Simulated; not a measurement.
Input:

NbN:
```cif
data_N4Nb4
_chemical_formula_sum 'N4 Nb4'
_space_group_name_H-M_alt 'Fm-3m'
_space_group_IT_number 225
_space_group_name_Hall '-F 4 2 3'
_cell_length_a 4.41149
_cell_length_b 4.41149
_cell_length_c 4.41149
_cell_angle_alpha 90.000
_cell_angle_beta 90.000
_cell_angle_gamma 90.000
loop_
_atom_site_label
_atom_site_type_symbol
_atom_site_symmetry_multiplicity
_atom_site_Wyckoff_symbol
_atom_site_fract_x
_atom_site_fract_y
_atom_site_fract_z
_atom_site_occupancy
N1 N 4 a 0.00000 0.00000 0.00000 1
Nb1 Nb 4 b 0.50000 0.50000 0.50000 1
```
(The calculation used a cell of 2 atoms; values per cell refer to that cell.)

This is the r²SCAN-relaxed structure.

Problem. All from r²SCAN (plane waves, PAW), unless another level is named. Predict the electronic character.

Solution. metallic (no gap).

Problem. Predict the density of states at the Fermi level.

Solution. 0.44 states/eV per atom (mean over ±0.08 eV).

Problem. And the gap with spin–orbit coupling?

Solution. none (metallic).

The r²SCAN relaxation kept the symmetry of its start; of distortions, only those at the zone centre were tested. No spin polarisation was allowed. Scalar-relativistic: spin–orbit coupling is off unless named, which matters more the heavier the elements.

Potentials: the later of the program's two PAW sets.
